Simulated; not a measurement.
Data:

Al₂O₃:
```xyz
10
Lattice="2.4039 1.3879 4.3742 -2.4039 1.3879 4.3742 0.0000 -2.7758 4.3742" Properties=species:S:1:pos:R:3 pbc="T T T"
Al     0.0000     0.0000     1.9407
Al     0.0000     0.0000    11.1819
Al     0.0000     0.0000     4.6206
Al     0.0000     0.0000     8.5020
O      0.9320     1.3879     7.6549
O     -0.9320    -1.3879     5.4678
O     -1.6680     0.1132     7.6549
O      1.6680    -0.1132     5.4678
O      0.7360    -1.5011     7.6549
O     -0.7360     1.5011     5.4678
```

This is the PBE-relaxed structure.

**Question.** All from DFT-PBE with PAW potentials, unless another level is named. Estimate the electron effective mass.

**Answer.** 0.37, 0.37, 0.38 mₑ (principal values).

**Question.** Give the formation energy from the elements (no fitted shifts).

**Answer.** -2.96 eV/atom.

**Question.** Give the valence-band maximum.

**Answer.** at Γ.

**Question.** What about the weight of the valence-edge state by species (Voronoi cells)?

**Answer.** O 93 %, Al 7 %.

**Question.** And the weight of the conduction-edge state by species (Voronoi cells)?

**Answer.** O 60 %, Al 40 %.

Space group R-3c (corundum). The PBE relaxation kept the symmetry of its start. The references are the lowest solids computed at this level, not always the standard phases (solids in place of the gases).

Potentials: the earlier of the program's two PAW sets.

Edges and masses are those of Kohn–Sham bands, whose gap is no quasiparticle gap.
